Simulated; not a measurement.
In PBEsol in a plane-wave PAW code, SrVHO2 in the tetragonal phase (P4/mmm; Sr on 1d, V on 1a, O on 2f, H on 1b) relaxes to a = 3.846 Å, c = 3.632 Å. Sr has 12 nearest neighbours from 2.64 Å (cuboctahedral); V has 6 nearest neighbours from 1.82 Å (octahedral). Against the elements it lies at -2.03 eV/atom, with no fitted shifts.

Electronic character: metallic (no gap). Gap from PBEsol with spin–orbit coupling: none (metallic). The magnetic state found is non-magnetic (starting moments vanished).

The bulk modulus is 147 GPa. The highest mode at Γ lies at 170.2 meV.

The start of the workflow was typed in or built on a structure type; neither database checked (COD, Materials Project) lists it. Whether it is the stable phase at ambient conditions was not checked. Symmetry was held in the PBEsol relaxation; whether a distortion lowers the energy is not shown. The workflow began spin-polarised and lost its moments. No Hubbard U is applied. The compound may be a true metal, but semilocal functionals without U, or a wrong spin order, can also close a gap. The references are the lowest solids computed at this level, not always the standard phases (solids in place of the gases). Scalar-relativistic: spin–orbit coupling is off unless named, which matters more the heavier the elements.

Potentials: the earlier of the program's two PAW sets. The files were generated under PBE; for other functionals the program regenerates the frozen cores, and for LDA and PBEsol the local potential too.
